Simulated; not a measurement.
## How far is this Si₃Ni from the hull?

Computed with an electronic-structure code, DFT PBE, scalar-relativistic, plane waves, PAW. All cells share a 420 eV cutoff and Γ-centred k meshes spaced at most about 0.3 Å⁻¹ (about 0.25 or finer for metals, 2π included). No spin polarisation.

Energies over the elements count from the elements' standard structures at the same level, with no fitted energy shifts.

Temperature and zero-point effects are left out.

The competitors are the elements and 6 reference phases of this chemical system (from databases or known types: Si2Ni, Si2Ni3, Si3Ni, SiNi, SiNi2, SiNi3), relaxed at the same level; some compounds that the Crystallography Open Database lists (Si12Ni31) aren't among them, so the margin is a lower bound.

The candidate was reached from: Li3N type (P6/mmm).

```xyz
4
Lattice="4.2588 0.0000 0.0000 -2.1294 3.6882 0.0000 0.0000 0.0000 4.4555" Properties=species:S:1:pos:R:3 pbc="T T T"
Si    0.0000    0.0000    2.2277
Si    0.0000    2.4588    0.0000
Si    2.1294    1.2294    0.0000
Ni    0.0000    0.0000    0.0000
```

Q: Is it stable, and against what?

A: Not stable. Its formation energy is 0.485 eV/atom. The lowest competing mixture at this composition is this:

```csv
phase,space group,source,share of atoms,ΔE_f (eV/atom)
Si,-,element,0.2500,-0.0007
Si2Ni,Fm-3m (No. 225),Materials Project,0.7500,-0.355
```

The lowest database cell of Si (-0.0007) lies slightly below the reference, hence the non-zero entry.

The mixture lies at -0.266 eV/atom, and the candidate lies at least 0.75 eV/atom above it. The candidate matches no cell in the subsets of the Crystallography Open Database and the Materials Project at hand. The margin is far too high for a likely synthesis. It has the Li3N type. It holds Si–Si nets (shortest 2.46 Å).
